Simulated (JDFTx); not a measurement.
YSi(110) slab cut from bulk YSi (space group Cmcm, indices of the conventional cell, lattice of the Materials Project entry mp-9972, not re-optimised): 12 atoms in 12 planes, a 1x1 cell of 21.86 Å² (|a| = 3.834, |b| = 5.702 Å), 11.3 Å between the outermost planes, Si outermost, slab composition Y6Si6, cell height 27.3 Å, 6×4×1 k mesh, Fermi smearing 0.01 Ha, no spin polarisation. Whether this polymorph is the ambient one wasn't checked.

All numbers are PBE, GBRV ultrasoft potentials, plane waves to 20/100 Ha results from a modified build of JDFTx, not measurements. Vacuum. The outer atoms relax from bulk positions, keeping the cell's symmetry; the lattice is not PBE's own optimum in this code, and that strain can shift the moves by a few hundredths of an ångström. Input:

```
lattice \
  7.2445485577 0.0000000000 0.0000000000 \
  0.0000000000 10.7750873101 0.0000000000 \
  0.0000000000 0.0000000000 51.5895232023
coords-type Lattice
ion Si 0.2500000000 0.7180617360 -0.2072664710 1
ion Si 0.7500000000 0.2600467310 -0.0837400310 0
ion Si 0.2500000000 0.0006486600 -0.0617632200 0
ion Si 0.7500000000 0.5426336550 0.0617632200 0
ion Si 0.2500000000 0.2832355830 0.0837400310 0
ion Si 0.7500000000 0.8252205780 0.2072664710 1
ion Y 0.2500000000 0.2305740340 -0.1659653730 0
ion Y 0.7500000000 0.7475344320 -0.1250411290 0
ion Y 0.2500000000 0.5131609580 -0.0204621220 0
ion Y 0.7500000000 0.0301213560 0.0204621220 0
ion Y 0.2500000000 0.7957478820 0.1250411290 0
ion Y 0.7500000000 0.3127082800 0.1659653730 0
ion-species pseudo/si_pbe_v1.upf
ion-species pseudo/y_pbe_v1.4.upf
elec-cutoff 20 100
elec-ex-corr gga-PBE
coulomb-interaction Slab 001
coulomb-truncation-embed 0 0 0
kpoint-folding 6 4 1
elec-smearing Fermi 0.01
lcao-params 10
elec-n-bands 62
electronic-scf nIterations 100 energyDiffThreshold 1e-07
ionic-minimize nIterations 10 energyDiffThreshold 1e-5 knormThreshold 4e-4
dump-name vac.$VAR
dump End State Ecomponents EigStats BandEigs Forces ElecDensity IonicPositions Fillings Kpoints Dtot
```

### Question
How far do the free atoms of the upper face move along the normal, and how much energy is released?

### Answer
Si (atom 6) -0.14 Å (positive: outward). The free energy falls by 0.088 eV per cell, 32 mJ/m².
